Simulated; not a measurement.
The cell whose phonons are given is a generated cell of Sb: the first start was made by placing the elements on the sites of a structure type, and the end was not matched to a known phase here, so it may be hypothetical. Known forms of Sb include space group No. 166.

Phonons of a relaxed structure of Sb by density-functional perturbation theory (low response-accuracy setting, no LO–TO term) at Γ and zone-boundary points with q components 0 or ½ of the primitive reciprocal vectors. The numbers are results of PBEsol (plane waves to 420 eV, PAW, scalar-relativistic), not measurements. Γ-centred k-mesh 16×16×16, Fermi–Dirac smearing 0.05 eV. The values are rounded to 5 cm⁻¹; in metals and narrow-gap cells they move by 10 % and more with mesh and smearing.

```xyz
1
Lattice="3.0594 0.0000 0.0000 0.0000 3.0594 0.0000 0.0000 0.0000 3.0594" Properties=species:S:1:pos:R:3 pbc="T T T"
Sb     0.0000     0.0000     0.0000
```

Space group Pm-3m (No. 221), simple cubic type.

```csv
q,wavenumbers (cm⁻¹; i marks imaginary)
Γ,0 (×3)
"X (½, 0, 0)","35 (×2), 115"
"M (½, ½, 0)","50, 95 (×2)"
"R (½, ½, ½)",100i (×3)
```

It is dynamically unstable: imaginary modes at R (½, ½, ½) (100i cm⁻¹).

Following the mode at R (½, ½, ½) (one member of a degenerate set): The pattern moves Sb by 1.00 (largest amplitude of each element, relative to the largest of all) and lowers the symmetry to I4/mmm (No. 139) in a cell of 2 atoms. On relaxation it does not go back: it reaches I4/mmm (No. 139), 0.02 eV/atom below the parent; volume +2.6 %. The atoms were displaced along one cubic axis, and the relaxation kept the symmetry that this leaves. Displacement along the body diagonal, another member of the same set, leads towards the known rhombohedral form of Sb (No. 166) and was not followed here, so I4/mmm need not be the lowest structure that this instability can reach.

```cif
data_Sb4
_chemical_formula_sum 'Sb4'
_space_group_name_H-M_alt 'I4/mmm'
_space_group_IT_number 139
_space_group_name_Hall '-I 4 2'
_cell_length_a 4.34401
_cell_length_b 4.34401
_cell_length_c 6.22709
_cell_angle_alpha 90.000
_cell_angle_beta 90.000
_cell_angle_gamma 90.000
loop_
_atom_site_label
_atom_site_type_symbol
_atom_site_symmetry_multiplicity
_atom_site_Wyckoff_symbol
_atom_site_fract_x
_atom_site_fract_y
_atom_site_fract_z
_atom_site_occupancy
Sb1 Sb 4 e 0.00000 0.00000 0.26989 1
```
(The calculation used a cell of 2 atoms; values per cell refer to that cell.)

No spin polarisation in the result.
